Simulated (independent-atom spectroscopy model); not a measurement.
Peak areas are calculated for a homogeneous solid (computed cross sections, dipole angular factors, TPP-2M paths, tabulated binding energies of the elements, no chemical shifts). The TPP-2M gap parameter is set to 0, which shortens the paths if the solid is an insulator. At this photon energy non-dipole terms are ignored and TPP-2M is extrapolated. Listed are full shells bound by more than 14 eV, with kinetic energy above 150 eV and area above 1 % of the strongest (a doublet is listed only if both partners pass the cuts on binding and kinetic energy, and then whole if its stronger partner passes 1 %); Auger lines and the 2s levels of N, O and F are left out, and shallow levels are bands in real solids. Conditions: photon energy 9251.7 eV, 90° between source and analyser; density 4.979 g/cm³.

Question: Every element of the compound shows at least one peak. Which elements are present, and in what ratio?

```tsv
binding energy (eV)	relative intensity
30.8	2.4
32.6	1.4
56.4	3.9
178.6	3.9
192.0	2.3
202.3	1.9
205.0	1.4
253.5	3.4
270.0	2.9
280.3	1.6
358.7	4.4
360.6	17.2
376.1	9.7
466.6	22.6
532.0	14.1
780.5	4.9
795.7	3.6
1063.0	17.6
1137.0	10.1
1293.0	13.1
1940.0	16.7
2007.0	9.3
2216.0	21.6
2371.0	92.7
2465.0	51.9
2698.0	100.0
5247.0	61.1
5624.0	33.0
5989.0	28.5
```

In this model the signal per atom, relative to the largest, is 0.409 for the peak at 2698.0, 1.00 for the peak at 5247.0, 0.354 for the peak at 2216.0, 0.0193 for the peak at 532.0.

Answer: BaSrNb₄O₁₂. Assignments: 30.8 Nb 4p3/2, 32.6 Nb 4p1/2, 56.4 Nb 4s, 178.6 Ba 4p3/2, 192.0 Ba 4p1/2, 202.3 Nb 3d5/2, 205.0 Nb 3d3/2, 253.5 Ba 4s, 270.0 Sr 3p3/2, 280.3 Sr 3p1/2, 358.7 Sr 3s, 360.6 Nb 3p3/2, 376.1 Nb 3p1/2, 466.6 Nb 3s, 532.0 O 1s, 780.5 Ba 3d5/2, 795.7 Ba 3d3/2, 1063.0 Ba 3p3/2, 1137.0 Ba 3p1/2, 1293.0 Ba 3s, 1940.0 Sr 2p3/2, 2007.0 Sr 2p1/2, 2216.0 Sr 2s, 2371.0 Nb 2p3/2, 2465.0 Nb 2p1/2, 2698.0 Nb 2s, 5247.0 Ba 2p3/2, 5624.0 Ba 2p1/2, 5989.0 Ba 2s. Intensity over signal per atom gives Nb 100.0/0.409 ≈ 240, Ba 61.1/1.00 ≈ 61, Sr 21.6/0.354 ≈ 61, O 14.1/0.0193 ≈ 730, in the ratio 4 : 1 : 1 : 12.
